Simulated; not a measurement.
Be2C (fluorite or antifluorite type, space group No. 225), DFT-PBEsol with PAW potentials: ε∞ = 6.98, cell volume 20.02 Å³. Infrared-active transverse modes:

```tsv
ω_TO (cm⁻¹)	oscillator strength S_xx (e²/amu)
654.8	1.294
```

Q: Compute the static dielectric constant.

A: Each mode adds (4.921e7/V) S/ω²: 7.42. So ε0 = 14.4.

Q: What LO frequency does the Lyddane–Sachs–Teller relation give?

A: ω_LO = ω_TO √(ε0/ε∞) = 941 cm⁻¹.

Space group Fm-3m (fluorite or antifluorite type). The PBEsol relaxation kept the symmetry of its start.

Potentials: the earlier of the program's two PAW sets. The files were generated under PBE; for other functionals the program regenerates the frozen cores, and for LDA and PBEsol the local potential too.
